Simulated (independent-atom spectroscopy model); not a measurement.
KLuS₂: photoelectron survey

Material: KLuS₂, density 4.692 g/cm³ (from a cell in the Crystallography Open Database). Peak areas are calculated for a homogeneous solid (computed cross sections, dipole angular factors, TPP-2M paths, tabulated binding energies of the elements, no chemical shifts). The TPP-2M gap parameter is set to 0, which shortens the paths if the solid is an insulator. Listed are full shells bound by more than 14 eV, with kinetic energy above 150 eV and area above 1 % of the strongest (a doublet is listed only if both partners pass the cuts on binding and kinetic energy, and then whole if its stronger partner passes 1 %); Auger lines and the 2s levels of N, O and F are left out, and shallow levels are bands in real solids.

Conditions: photon energy 1486.7 eV, 54.7° between source and analyser.

| binding energy (eV) | assignment | relative intensity |
| --- | --- | --- |
| 18.3 | K 3p | 4.7 |
| 26.7 | Lu 5p3/2 | 8.4 |
| 33.6 | Lu 5p1/2 | 3.9 |
| 34.8 | K 3s | 3.7 |
| 57.3 | Lu 5s | 4.2 |
| 162.5 | S 2p3/2 | 26.5 |
| 163.6 | S 2p1/2 | 13.5 |
| 196.3 | Lu 4d5/2 | 100.0 |
| 206.1 | Lu 4d3/2 | 69.0 |
| 230.9 | S 2s | 33.4 |
| 294.6 | K 2p3/2 | 29.0 |
| 297.3 | K 2p1/2 | 14.9 |
| 359.2 | Lu 4p3/2 | 51.0 |
| 378.6 | K 2s | 24.4 |
| 412.4 | Lu 4p1/2 | 21.0 |
| 506.8 | Lu 4s | 16.8 |

Question: How do the shares of the listed intensity compare with the atomic fractions?

Answer: Lu: 64.6 % of the intensity, 25.0 % of the atoms; K: 18.1 % of the intensity, 25.0 % of the atoms; S: 17.3 % of the intensity, 50.0 % of the atoms. Subshell cross sections and mean free paths differ from peak to peak.
